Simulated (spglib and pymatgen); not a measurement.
**CsCaBr3 in Pm-3m**

```cif
data_Br3CaCs
_chemical_formula_sum 'Cs1 Ca1 Br3'
_space_group_name_H-M_alt 'Pm-3m'
_space_group_IT_number 221
_space_group_name_Hall '-P 4 2 3'
_cell_length_a 5.70867
_cell_length_b 5.70867
_cell_length_c 5.70867
_cell_angle_alpha 90.000
_cell_angle_beta 90.000
_cell_angle_gamma 90.000
loop_
_atom_site_label
_atom_site_type_symbol
_atom_site_symmetry_multiplicity
_atom_site_Wyckoff_symbol
_atom_site_fract_x
_atom_site_fract_y
_atom_site_fract_z
_atom_site_occupancy
Cs1 Cs 1 a 0.00000 0.00000 0.00000 1
Ca1 Ca 1 b 0.50000 0.50000 0.50000 1
Br1 Br 3 c 0.00000 0.50000 0.50000 1
```

### Question
How many optical modes are there at Γ, of which symmetry, and which show in IR and Raman spectra?

### Answer
Point group m-3m, 5 atoms in the primitive cell, 15 modes. Γ = 4T1u + T2u. Acoustic: T1u. IR active: 3T1u. Raman active: none. Silent: T2u. (Labels as in phonopy's character tables, standard setting.)

### Question
Can this crystal be polar, piezoelectric or chiral, and how many independent tensor components has it?

### Answer
```
Item                                                                                    Value
------------------------  -------------------------------------------------------------------
Point group                                                                              m-3m
Centre of inversion                                                                       yes
Chiral (Sohncke) group                                                                     no
Spontaneous polarisation                                                            forbidden
Dielectric tensor                                       1 independent; non-zero ε11, ε22, ε33
Piezoelectric tensor                                                                 all zero
Elastic tensor            3 independent; non-zero C11, C12, C13, C22, C23, C33, C44, C55, C66
```

(Cartesian frame: a along x, b in the xy plane; Voigt indices.)

The structure is the DFT-relaxed one (GGA, GGA+U or r2SCAN) of Materials Project entry mp-30056. By spglib and pymatgen, symprec 0.01 Å.
